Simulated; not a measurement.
A scan (energy against volume; even scaling of the relaxed cell, symmetry kept) gave these values. Level of theory: PBEsol (plane waves to 420 eV, PAW, scalar-relativistic).

The bulk modulus at fixed cell shape B₀ (third-order Birch-Murnaghan fit) comes out as 254 GPa, the pressure derivative B₀′ (fit) is 4.5 and the equilibrium volume of the fit is 16.27 Å³/atom.

Problem. Of these crystals, all scanned alike, which one is it?
A) Y₅Ge₃ (space group P6_3/mcm)
B) hypothetical BiWN₃ (space group R3c)
C) ScOs₂ (space group P6_3/mmc)

Solution. C, ScOs₂ (space group P6_3/mmc). The others have, for the bulk modulus at fixed cell shape: BiWN3 157 GPa, Y5Ge3 76.9 GPa

All were relaxed with their symmetry unable to fall. BiWN3 is run without spin polarisation. BiWN3 was placed on the given prototype; in this space group it isn't among the measured cells at hand, so it is a hypothetical phase, unless it forms under other conditions. ScOs2 is run without spin polarisation. Spin-orbit coupling is left out. This structure of ScOs2 comes from the Materials Project and wasn't matched to a measured cell, so whether it has been observed is unchecked. This structure of Y5Ge3 comes from the Materials Project and wasn't matched to a measured cell, so whether it has been observed is unchecked. Y5Ge3 is run without spin polarisation. With the shape held, the modulus is that of even scaling; a crystal free to change shape is softer.

(Under strain, the slope of the energy per volume gives the stress and its curvature an elastic modulus.)
